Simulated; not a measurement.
According to DFT-HSE06 with PAW potentials, Al4C3 in the trigonal phase (R-3m; Al on 6c, Al on 6c, C on 6c, C on 3a) relaxes to a = 3.332 Å, c = 24.933 Å. C on 3a has 6 nearest neighbours from 2.17 Å (octahedral).

It is gapped at this level: 2.16 eV (indirect). The valence maximum lies at Γ and the conduction minimum at L (3 equivalent valleys).

The bulk modulus is 173 GPa.

The first step of the workflow began from a Materials Project structure, measured or hypothetical; the Crystallography Open Database files this formula in space group No. 166, but the cells were not matched. Whether it is the stable phase at ambient conditions was not checked. The cell was relaxed with HSE06 under the symmetry of its start; its stability against distortions is not shown here. The hybrid was solved on a coarse mesh, the path and, where they were found, the r²SCAN edge points; its band edges are the extreme levels among these.

Potentials: the later of the program's two PAW sets.
